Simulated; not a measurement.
Input:

Input:
```yaml
crystal:
  lattice:
    - [2.7380154211, 0.0, 0.0]
    - [-1.3690077105, 2.3711909106, 0.0]
    - [0.0, 0.0, 8.8240950917]
  atoms:
    - { symbol: Re, position: [0.0, 0.0, 0.0] }
    - { symbol: Re, position: [0.0, 0.0, 0.5] }
    - { symbol: Re, position: [0.3333333333, 0.6666666667, 0.25] }
    - { symbol: Re, position: [0.6666666667, 0.3333333333, 0.75] }
kpoints:
  mp_grid: { grid: [17, 17, 5] }
  band_path:
    path:
      - [[0.0, 0.0, 0.0], [0.5, 0.0, 0.0], [0.3333333333, 0.3333333333, 0.0], [0.0, 0.0, 0.0], [0.0, 0.0, 0.5], [0.5, 0.0, 0.5], [0.3333333333, 0.3333333333, 0.5], [0.0, 0.0, 0.5]]  # Γ-M-K-Γ-A-L-H-A
      - [[0.5, 0.0, 0.5], [0.5, 0.0, 0.0]]  # L-M
      - [[0.3333333333, 0.3333333333, 0.5], [0.3333333333, 0.3333333333, 0.0]]  # H-K
    npoints: 12
basis: { xc_grid: 2 }
hamiltonian:
  xc: lda
  pseudopotentials: { kind: paw }
scf:
  n_extra_bands: 8
  convergence: { dr2_threshold: 0.0000000001 }
  occupations: { method: gaussian, width: 0.1 }
checkpoint: { write: metal.run }
output:
  forces: true
  stress: true
  eigenvalues: true
  cutoff_correction: 700 eV
  dos:
    e_range: [-15.0, 12.0]
    de: 0.05
    nscf_kmesh: { grid: [26, 26, 7] }
    projected: { site_lists: { cell: [Re] } }
```

Output (shortened):

```
Pseudopotential: Re, paw, valence charge 15
Functional definition: SPW92
Crystal: 4 atoms, lattice volume = 57.289 Å³
Basis set: ecut = 420 eV, 1127 PW (Γ), exchange–correlation on 40×40×120 points (8 copies of the dense FFT grid, shifted against one another)
Bands: 38, of which v1, the nominal top of the filled ones, is band 30 counted from 1 (29 counted from 0)
Symmetry: 24 space group operations
Space group: P63/mmc (ITA 194), of the structure as read, at distance tolerance 3.9e-5 Å
k-points: 99 of 1445
SCF iter   1: F=—  HF=-42430.622298 eV  |F-HF|=—  |Δ(HF+E_count)|=         —  Δρ=1.12e-2  dr2=4.97e-2  ethr=1.77e-3  ⟨swp⟩=5.4  Hψ=13745  notcnv=0
preconditioner: auto → Kerker (q_TF=auto, 2.749 Å⁻¹)
SCF iter   2: F=—  HF=-42430.616393 eV  |F-HF|=—  |Δ(HF+E_count)|=   5.90e-3  Δρ=6.19e-3  dr2=1.42e-2  ethr=8.29e-5  ⟨swp⟩=1.1  Hψ=4568  notcnv=0
SCF iter   3: F=—  HF=-42430.613659 eV  |F-HF|=—  |Δ(HF+E_count)|=   2.73e-3  Δρ=6.14e-4  dr2=1.14e-4  ethr=2.37e-5  ⟨swp⟩=2.0  Hψ=4810  notcnv=0
SCF iter   4: F=—  HF=-42430.613637 eV  |F-HF|=—  |Δ(HF+E_count)|=   2.20e-5  Δρ=7.32e-5  dr2=2.05e-6  ethr=1.91e-7  ⟨swp⟩=2.3  Hψ=4946  notcnv=0
SCF iter   5: F=—  HF=-42430.613635 eV  |F-HF|=—  |Δ(HF+E_count)|=   2.30e-6  Δρ=2.23e-5  dr2=2.43e-7  ethr=3.42e-9  ⟨swp⟩=2.3  Hψ=5575  notcnv=0
SCF iter   6: F=—  HF=-42430.613635 eV  |F-HF|=—  |Δ(HF+E_count)|=   4.68e-8  Δρ=3.02e-6  dr2=5.16e-9  ethr=4.05e-10  ⟨swp⟩=2.0  Hψ=4687  notcnv=0
SCF iter   7: F=-42430.613635 eV  HF=-42430.613635 eV  |F-HF|=0.00e0  |Δ(HF+E_count)|=  7.71e-10  Δρ=3.87e-7  dr2=5.93e-11  ethr=1.00e-12  ⟨swp⟩=6.7  Hψ=16805  notcnv=0
SCF 1 converged in 7 iterations: F = -42430.613635 eV  dr2 = 5.93e-11
NSCF: frozen V_eff on 111 k-points
NSCF: frozen V_eff on 280 k-points
SCF converged after 7 iterations
Free energy (F): -42430.613635 eV
Harris-Foulkes:  -42430.613635 eV  (|F-HF|=0.00e0)
Internal energy: -42430.600764 eV  (E = F + TS)
E sigma→0 (E₀):  -42430.607199 eV
Entropy (-TS):   -0.012871 eV (-3.218 meV/atom)
Estimated correction to a cutoff of 700 eV: -0.009002 eV
Fermi energy:    24.490978 eV
--- Per-component energies (eV) ---
  E_band       = -263.235885
  E_kinetic    = 2175.084252
  E_local      = -2967.508163  (includes V_loc(G=0)·N_el)
  E_nonlocal   = 215.909421
  E_hartree    = 1065.509289
  E_xc         = -1606.891210
  E_vxc        = -1223.079078  (∫ρ·V_xc dr)
  E_paw        = -33607.679199  (= ΣΔE_a)
  E_vpaw       = -594.660409  (= ΣTr[D̂ρ^β])
  E_aug_tail   = -0.000325  (compensation charges beyond the density's cutoff)
  E_ewald      = -7706.301133
  E_core_change = 1.276305  (= ΣΔE_core)
  E_smearing   = -0.012871  (= −TS)
  E_closure    = 0.000000  (closes the sum)
  Σ components = -42430.613635   (vs F -42430.613635, Δ=0.00e0)
  [band-id]    e_kinetic+e_local+e_nonlocal+2·e_hartree+e_vxc+e_vpaw+e_augmentation_tail = -263.235725   (vs E_band -263.235885, Δ=1.60e-4)
--- Forces (eV/Å), atoms counted from 1 ---
  atom   1  Re     0.00000000     0.00000000     0.00000000
  atom   2  Re     0.00000000     0.00000000     0.00000000
  atom   3  Re     0.00000000     0.00000000     0.00000000
  atom   4  Re     0.00000000     0.00000000     0.00000000
  max |Σ_I F_I| component: 9.25e-18 eV/Å
--- Stress (GPa, compression-positive) ---
       -0.008120       0.000000       0.000000
        0.000000      -0.008120       0.000000
        0.000000       0.000000      -0.002915
  P = ⅓ Tr σ = -0.0064 GPa (-0.064 kbar)
--- Band table (eV; the first three rows and the last of 99) ---
  k-point 0: bands = ["-55.3732", "-55.3219", "-55.2776", "-55.2256", "-17.9529", "-17.3354", "-17.2344", "-16.7800", "-16.7800", "-16.6845", "-16.6845", "-16.6830", "-16.6830", "-16.5858", "-16.5858", "-16.5660", "14.3860", "16.7670", "16.8360", "17.5988", …
  k-point 1: bands = ["-55.3700", "-55.3308", "-55.2687", "-55.2289", "-17.9214", "-17.5016", "-17.0634", "-16.7754", "-16.7754", "-16.7137", "-16.7137", "-16.6536", "-16.6536", "-16.6024", "-16.5906", "-16.5906", "14.5115", "16.1235", "17.3072", "17.6092", …
  k-point 2: bands = ["-55.3606", "-55.3466", "-55.2527", "-55.2384", "-17.8296", "-17.6851", "-16.8672", "-16.7618", "-16.7618", "-16.7405", "-16.7405", "-16.7070", "-16.6263", "-16.6263", "-16.6046", "-16.6046", "14.8758", "15.4389", "17.5555", "17.6183", …
  k-point 98: bands = ["-55.2288", "-55.2287", "-55.1833", "-55.1832", "-17.6442", "-17.6377", "-17.5812", "-17.5213", "-17.3985", "-17.3745", "-17.3103", "-17.2650", "-16.9703", "-16.9507", "-16.9087", "-16.8490", "19.2094", "19.2230", "19.8272", "19.9420", …
```

Cost: roughly 40 core-seconds on shared cores.

Space group P6_3/mmc (dhcp (α-La type)). The first step of the workflow began from a Materials Project structure, measured or hypothetical. Its sites differ from those of the usual phase in this space group: another stacking or structure type. The cell was relaxed with LDA under the symmetry of its start; of distortions, only those at the zone centre were tested. No spin polarisation was allowed. Scalar-relativistic: spin–orbit coupling is off unless named, which matters more the heavier the elements.

Potentials: the later of the program's two PAW sets.

The program is a plane-wave DFT code.
